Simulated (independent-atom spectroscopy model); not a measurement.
X-ray reflectivity of Nb / Ga₂O₃ / W / Sn / GaN

Simulated: specular X-ray reflectivity by Parratt recursion with Névot-Croce roughness and Henke factors; no beam divergence or background; θ is the grazing angle of incidence, not 2θ. Photon energy 8047.8 eV; layers from the top.

| layer | density (g/cm³) | thickness (nm) | roughness of its top (nm) |
| --- | --- | --- | --- |
| Nb | 7.86 | 18.8 | 0.63 |
| Ga₂O₃ | 5.49 | 49.6 | 0.8 |
| W | 18.07 | 4.04 | 0.52 |
| Sn | 6.42 | 39.5 | 0.59 |
| GaN | 6.15 | substrate | 0.56 |

(θ (°), log₁₀ R): (0.060, -0.01), (0.070, -0.01), (0.080, -0.01), (0.090, -0.01), (0.100, -0.01), (0.110, -0.02), (0.120, -0.02), (0.130, -0.02), (0.140, -0.02), (0.150, -0.02), (0.160, -0.03), (0.170, -0.03), (0.180, -0.03), (0.190, -0.03), (0.200, -0.03), (0.210, -0.04), (0.220, -0.04), (0.230, -0.04), (0.240, -0.04), (0.250, -0.05), (0.260, -0.05), (0.270, -0.05), (0.280, -0.06), (0.290, -0.06), (0.300, -0.07), (0.310, -0.08), (0.320, -0.09), (0.330, -0.10), (0.340, -0.11), (0.350, -0.16), (0.360, -0.14), (0.370, -0.18), (0.380, -0.32), (0.390, -0.33), (0.400, -0.29), (0.410, -0.51), (0.420, -1.45), (0.430, -0.68), (0.440, -0.58), (0.450, -1.14), (0.460, -1.41), (0.470, -0.69), (0.480, -0.63), (0.490, -0.99), (0.500, -2.10), (0.510, -0.87), (0.520, -0.64), (0.530, -0.72), (0.540, -1.16), (0.550, -1.88), (0.560, -1.08), (0.570, -0.85), (0.580, -0.92), (0.590, -1.28), (0.600, -1.54), (0.610, -1.18), (0.620, -1.02), (0.630, -1.12), (0.640, -1.49), (0.650, -1.74)

The reflectivity stays below one half from 0.41° on. Away from its ends the grid shows 7 minima deeper than 0.02 in log₁₀ R, and log₁₀ R is -1.7 at 0.65°. Above the critical angle this step would barely resolve the fastest fringes.
